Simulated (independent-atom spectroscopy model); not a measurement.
**Photoelectron survey of Pb₂O**

Material: Pb₂O, density 9.18 g/cm³ (from a cell in the Crystallography Open Database). Peak areas are calculated for a homogeneous solid (computed cross sections, dipole angular factors, TPP-2M paths, tabulated binding energies of the elements, no chemical shifts). The TPP-2M gap parameter is set to 0, which shortens the paths if the solid is an insulator. Listed are full shells bound by more than 14 eV, with kinetic energy above 150 eV and area above 1 % of the strongest (a doublet is listed only if both partners pass the cuts on binding and kinetic energy, and then whole if its stronger partner passes 1 %); Auger lines and the 2s levels of N, O and F are left out, and shallow levels are bands in real solids.

Input settings:

```yaml
task: "xps"
elements: ["Pb", "O"]
counts: [2, 1]
density: 9.18   # g/cm^3
photon_energy: 1253.6   # eV
source_analyser_angle: 54.7   # deg
valence_electrons: 14
tpp_gap_parameter: 0.0   # eV
```

Conditions: photon energy 1253.6 eV, 54.7° between source and analyser.

```tsv
binding energy (eV)	assignment	relative intensity
18.1	Pb 5d5/2	11.0
20.7	Pb 5d3/2	7.7
83.3	Pb 5p3/2	8.7
106.4	Pb 5p1/2	3.2
136.9	Pb 4f7/2	100.0
141.7	Pb 4f5/2	78.0
147.0	Pb 5s	3.4
412.2	Pb 4d5/2	66.6
434.3	Pb 4d3/2	43.7
532.0	O 1s	8.1
643.5	Pb 4p3/2	25.2
761.9	Pb 4p1/2	6.5
891.8	Pb 4s	5.4
```

Q: How do the shares of the listed intensity compare with the atomic fractions?

A: Pb: 97.8 % of the intensity, 66.7 % of the atoms; O: 2.2 % of the intensity, 33.3 % of the atoms. Subshell cross sections and mean free paths differ from peak to peak.
